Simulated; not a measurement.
# Ti2N (anti-rutile), frozen-phonon scan

Relaxed Ti2N (anti-rutile):

```xyz
12
Lattice="9.7223 0.0000 0.0000 4.8612 4.8612 0.0000 0.0000 0.0000 2.9796" Properties=species:S:1:pos:R:3 pbc="T T T"
Ti     3.8743     0.9869     1.4898
Ti     8.7354     0.9869     1.4898
Ti    10.7093     3.8743     1.4898
Ti     5.8481     3.8743     1.4898
Ti     1.4437     1.4437     0.0000
Ti     6.3048     1.4437     0.0000
Ti     3.4175     3.4175     0.0000
Ti     8.2787     3.4175     0.0000
N     12.1529     2.4306     1.4898
N      7.2918     2.4306     1.4898
N      0.0000     0.0000     0.0000
N      4.8612     0.0000     0.0000
```

A phonon eigenvector at M = (0.5, 0.5, 0.0) is frozen into this cell: atom i moves by Q times the vector below, so Q is the largest atomic displacement, in Å. The cell is held. It is one choice among 2 degenerate patterns. (q is in reciprocal vectors of the primitive cell; the cell shown is doubled to hold the pattern.)

```csv
atom,x,y,z
Ti1,-0.052,0.862,0.000
Ti2,0.052,-0.862,0.000
Ti3,-0.052,0.862,0.000
Ti4,0.052,-0.862,0.000
Ti5,-0.933,0.360,0.000
Ti6,0.933,-0.360,0.000
Ti7,-0.933,0.360,0.000
Ti8,0.933,-0.360,0.000
N9,-0.826,0.162,0.000
N10,0.826,-0.162,0.000
N11,0.221,-0.839,0.000
N12,-0.221,0.839,0.000
```

Computed with LDA (plane waves to 420 eV, PAW, scalar-relativistic). k mesh 10×10×16 (Γ-centred), Fermi-Dirac smearing 0.05 eV. The energy includes the smearing's −TS. Compression counts positive. With partly filled bands, energies and forces of such displacements shift with the k mesh and the smearing. The PAW data are the program's earlier set. Ti2N is run without spin polarisation. Ti2N was relaxed with its symmetry unable to fall. ΔE is measured from the undisplaced structure.

| Q (Å) | ΔE (meV/cell) | −dE/dQ from forces (eV/Å) | P (GPa) |
|---|---|---|---|
| -0.280 | 1444 | 10.198 | 1.5 |
| -0.233 | 1007 | 8.539 | 1.1 |
| -0.187 | 647 | 6.866 | 0.7 |
| -0.140 | 366 | 5.190 | 0.4 |
| -0.093 | 163 | 3.487 | 0.2 |
| -0.047 | 41 | 1.752 | 0.0 |
| 0.000 | 0 | 0.000 | 0.0 |
| 0.047 | 41 | -1.752 | 0.0 |
| 0.093 | 163 | -3.487 | 0.2 |
| 0.140 | 366 | -5.190 | 0.4 |
| 0.187 | 647 | -6.866 | 0.7 |
| 0.233 | 1007 | -8.539 | 1.1 |
| 0.280 | 1444 | -10.198 | 1.5 |

Key numbers:

| Quantity | Value |
|---|---|
| Energy at Q = 0.280 Å | 1444 meV/cell |
| Space group of the distorted cell | P2/m (No. 10), lowered from P4_2/mnm |
| Symmetry of the curve | even: the same for both signs |
| Shape of the curve | a single well with its minimum at or next to zero displacement |
| Harmonic wavenumber from the curvature (finite differences) | 165 cm⁻¹ |
| Wavenumber by perturbation theory (DFPT, on another k mesh) | 165 cm⁻¹ |

The 13 points together took around 40 core-minutes (rough).

(A displaced cell: forces are minus the slopes of the energy, force constants its curvatures, and phonons follow from these.)
